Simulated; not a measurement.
A generated cell, not matched to a known phase here, of Al$_{3}$GaN$_{4}$: P3m1 (No. 156), hP8; a = b = 3.1303 Å, c = 10.0818 Å, α = β = 90.00°, γ = 120.00°. Computed with PBEsol (plane waves to 420 eV, PAW, scalar-relativistic). Element references, the lowest calculated here: Al (Fm-3m), Ga (Cmce), N (Pa-3); gases are represented by their molecular solids.

Total energies (eV/atom, σ → 0; comparable only within this code, potentials and settings):

```json
[
 {"phase": "Al3GaN4 (P3m1)", "E (eV/atom)": "-855.085"},
 {"phase": "Al (Fm-3m)", "E (eV/atom)": "-524.548"},
 {"phase": "Ga (Cmce)", "E (eV/atom)": "-3743.203"},
 {"phase": "N (Pa-3)", "E (eV/atom)": "-378.482"},
 {"phase": "AlN (P6₃mc)", "E (eV/atom)": "-452.979"}
]
```

Q: What is the formation energy of this P3m1 form of Al3GaN4 from the elements?

A: E_f = -855.085 − [3 × (-524.548) + 1 × (-3743.203) + 4 × (-378.482)] / 8 = -1.24 eV/atom (-9.9 eV per formula unit).

A lower structure of this composition may exist.

Static energies, no anion corrections, no zero-point energy. Values are rounded to 0.01 eV/atom. Not shown to be the ambient phase of their composition (a lower form may be missing, and a cell relaxed within its start's symmetry can be a saddle point): Al3GaN4 (P3m1). The compounds carry no spin polarisation.
